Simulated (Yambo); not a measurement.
```
CELL_PARAMETERS angstrom
      3.15639     0.00000     0.00000
     -1.57820     2.73352     0.00000
      0.00000     0.00000    28.20000
ATOMIC_POSITIONS crystal
  S  0.33333 0.66667 0.83630
  S  0.33333 0.66667 0.94805
  S  0.66667 0.33333 0.05195
  S  0.66667 0.33333 0.16370
  W  0.66667 0.33333 0.89221
  W  0.33333 0.66667 0.10779
```

Workflow: PBE (Quantum ESPRESSO, PseudoDojo norm-conserving, 74 Ry, scalar-relativistic), then G0W0 in Yambo (6×6×1 Γ-centred k mesh, bands 3 to 171 and a 6 Ry block in the screening, 171 bands in G with the Bruneval-Gonze terminator, plasmon pole fitted at 27.2 eV, slab-truncated Coulomb interaction, stochastic integration of W near q = 0).

Q: Give the PBE and G0W0 gaps between the band edges found on this mesh, and say where the edges lie.

A: Edges: Γ → (0.167, 0.167). PBE: 1.35 eV; G0W0: 1.83 eV. Convergence of the G0W0 settings was not tested. Without spin-orbit coupling, band edges of such heavy elements can be off by tenths of an eV.

Geometry relaxed with PBE+D3(BJ).
